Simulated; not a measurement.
Y₂Ti₂S₂O₅:
```cif
data_O10S4Ti4Y4
_chemical_formula_sum 'Y4 Ti4 S4 O10'
_space_group_name_H-M_alt 'I4/mmm'
_space_group_IT_number 139
_space_group_name_Hall '-I 4 2'
_cell_length_a 3.76952
_cell_length_b 3.76952
_cell_length_c 22.96750
_cell_angle_alpha 90.000
_cell_angle_beta 90.000
_cell_angle_gamma 90.000
loop_
_atom_site_label
_atom_site_type_symbol
_atom_site_symmetry_multiplicity
_atom_site_Wyckoff_symbol
_atom_site_fract_x
_atom_site_fract_y
_atom_site_fract_z
_atom_site_occupancy
Y1 Y 4 e 0.00000 0.00000 0.33391 1
Ti1 Ti 4 e 0.00000 0.00000 0.07829 1
S1 S 4 e 0.00000 0.00000 0.20468 1
O1 O 2 a 0.00000 0.00000 0.00000 1
O2 O 8 g 0.00000 0.50000 0.09912 1
```
(The calculation used a cell of 11 atoms; values per cell refer to that cell.)

Relaxed at zero pressure with the unnamed program at the r²SCAN level (PAW).

Q: The volume is lowered by 3 % and shape and atoms relax at that volume. What pressure results, and how do the axes share the change?

A: 4.7 GPa; a -0.8 %, b -0.8 %, c -1.4 %; the energy rises by 6 meV/atom.

Q: The gap sampled on the k-mesh is 1.14 eV before. And after?

A: 1.14 eV.

Q: Give the new structure.

A: 
Space group I4/mmm (No. 139); a = b = 3.738 Å, c = 22.657 Å, α = β = γ = 90.00°

| atom | site | symmetry | x | y | z |
|---|---|---|---|---|---|
| Y | 4e | 4mm | 0.0000 | 0.0000 | 0.3330 |
| Ti | 4e | 4mm | 0.0000 | 0.0000 | 0.0788 |
| S | 4e | 4mm | 0.0000 | 0.0000 | 0.2056 |
| O | 2a | 4/mmm | 0.0000 | 0.0000 | 0.0000 |
| O | 8g | 2mm. | 0.0000 | 0.5000 | 0.0997 |

The phase is kept; no other phase was compared at this pressure.

The workflow started from a Materials Project entry (that database holds measured and hypothetical structures alike); the Crystallography Open Database copy checked does not list it. Whether it is the stable phase at ambient conditions was not checked. Symmetry was held in the r²SCAN relaxation; whether a distortion lowers the energy is not shown. No spin polarisation was allowed. Scalar-relativistic: spin–orbit coupling is off unless named, which matters more the heavier the elements.

Potentials: the later of the program's two PAW sets.
